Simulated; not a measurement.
Crystals of one structure type (zinc blende) and one family of elements, relaxed and computed with PBE in a plane-wave PAW code.

```
crystal  V (Å³/atom)  gap (eV)
-------  -----------  --------
BN              5.95      4.46
BP             11.76         ?
GaN            11.76      1.54
BAs            13.90      1.20
AlP            20.88      1.63
BiB            21.04      0.16
InP            26.45      0.44
```

**Question.** Fit a straight line to E_g against V and predict the withheld value.

**Answer.** Least squares on the 6 shown rows: E_g = -0.168 × V + (4.371), with a scatter of 0.81. For BP this gives 2.40. The run itself gave 1.25, further below the line than the scatter: volume alone doesn't fix the gap.

Constructed cells (a structure type filled with these elements, in neither database checked): BiB, zinc blende. All cells were relaxed under the symmetry of their starts (and spin orders); stability against distortions was not tested throughout. Scalar-relativistic: spin–orbit coupling is off unless named, which matters more the heavier the elements.

Potentials: the later of the program's two PAW sets.
